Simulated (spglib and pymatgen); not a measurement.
Film: C, R-3m, hexagonal axes (No. 166), a = b = 2.4563 Å, c = 33.1909 Å, α = β = 90.00°, γ = 120.00°.

Substrate: GaN, P6₃mc (No. 186), a = b = 3.1889 Å, c = 5.1924 Å, α = β = 90.00°, γ = 120.00°; face (110).

Q: Find a small coincidence cell for low-index faces of C on GaN (110), and its misfit.

A: One answer among several that fit: lattice matching after Zur and McGill, cells up to 250 Å², about 3 % in length and 1 % in angle, strain as put on the film; geometry alone, chemistry at the interface ignored.

```csv
film face,film meshes,substrate meshes,area (Å²),side 1 (Å),side 2 (Å),angle (°),strain 1 (%),strain 2 (%)
(001),33,6,172.1,7.58,22.74,86.5,+2.9,-2.9
(100),none,–,–,–,–,–,–,–
(110),none,–,–,–,–,–,–,–
(012),none,–,–,–,–,–,–,–
```

GaN: Structure: Materials Project mp-804, relaxed with DFT.

Coordinates from mp-569304 of the Materials Project (computed, not measured). (spglib and pymatgen; tolerance 0.01 Å.)
